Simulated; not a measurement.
TiPbO$_{3}$ (cubic perovskite, Pm-3m) under volume change, HSE06 (plane waves, PAW), scaled uniformly.

| V (Å³/atom) | E − E(relaxed) (meV/atom) | P (GPa) |
|---|---|---|
| 10.985 | 71.4 | 22.85 |
| 11.347 | 29.9 | 13.97 |
| 11.709 | 7.1 | 6.42 |
| 12.071 | 0.0 | -0.01 |
| 12.433 | 6.5 | -5.48 |
| 12.795 | 24.2 | -10.13 |
| 13.157 | 51.7 | -14.08 |

Problem. What does a third-order Birch–Murnaghan fit give for V₀, B₀ and B′?

Solution. V₀ = 12.07 Å³/atom, B₀ = 197 GPa, B′ = 4.4.

This is a known high-temperature phase of the composition, computed here at zero pressure and temperature. The HSE06 relaxation kept the symmetry of its start; its stability against distortions is not shown here. The run is not spin-polarised. Scalar-relativistic: spin–orbit coupling is off unless named, which matters more the heavier the elements.

Potentials: the later of the program's two PAW sets.
